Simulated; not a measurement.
**NaTe₆ and its competing phases**

Method: DFT PBE, scalar-relativistic, plane waves, PAW. Settings: cutoff 420 eV, Γ-centred meshes spaced at most about 0.3 Å⁻¹, and about 0.25 Å⁻¹ or finer for metals (2π included), Gaussian smearing. No spin polarisation.

Formation energies are uncorrected and refer to the elements' standard structures at the same level.

All energies are static (0 K, no zero-point motion). Spin–orbit coupling, which can matter for Te, is left out. In NaTe6 P6/mmm an odd number of electrons in the primitive cell allows no gap without spin; a larger cell or a magnetic state could open one. The reference form of Te is held partly by dispersion forces, which this level lacks.

The competitors are the elements and 2 reference phases of this chemical system (from databases or known types: Na2Te, NaTe3), relaxed at the same level; other known phases may be missing.

The candidate was reached from: MoCl6 type (P-31m), changed on relaxing.

Space group P6/mmm (No. 191). a = 6.526 Å, b = 6.526 Å, c = 6.390 Å, α = 90.00°, β = 90.00°, γ = 120.00°
```tsv
atom	site	symmetry	x	y	z
Na	1b	6/mmm	0.0000	0.0000	0.5000
Te	6i	2mm	0.5000	0.5000	0.2485
```

The lowest competing mixture at this composition:

| phase | space group | source | share of atoms | ΔE_f (eV/atom) |
| --- | --- | --- | --- | --- |
| Te | - | element | 0.4286 | 0.000 |
| NaTe3 | P-3c1 (No. 165) | Materials Project | 0.5714 | -0.389 |

Problem. What are the hull's energy here, the candidate's formation energy and its margin?

Solution. The hull lies at -0.222 eV/atom, the weighted sum of the last column. The candidate has -0.100 eV/atom, which is 122 meV/atom above it. The candidate matches no cell in the subsets of the Crystallography Open Database and the Materials Project at hand. It is metastable at best. Whether it is a true minimum wasn't tested by phonons.
